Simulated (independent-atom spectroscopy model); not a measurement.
# La₃AlC: ion backscattering

Material: La₃AlC, density 5.366 g/cm³ (from a DFT-relaxed cell). Simulated ion backscattering from a thin film (Rutherford cross sections with L'Ecuyer screening, mean atomic weights, no energy loss or resonances); ideal resolution, and atoms about as light as the ion give no peak.

Conditions: 2 MeV ⁷Li ions, scattering angle 165°.

```
energy (keV)  assignment  relative intensity  kinematic factor  cross section (b/sr)
         143           C                0.17            0.0717                0.0482
         702          Al                 1.5            0.3511                 0.444
        1639          La               100.0            0.8197                  9.59
```

Task: How do the shares of the listed intensity compare with the atomic fractions?

Result: La: 98.3 % of the intensity, 60.0 % of the atoms; Al: 1.5 % of the intensity, 20.0 % of the atoms; C: 0.2 % of the intensity, 20.0 % of the atoms. The Rutherford cross section grows roughly as Z².
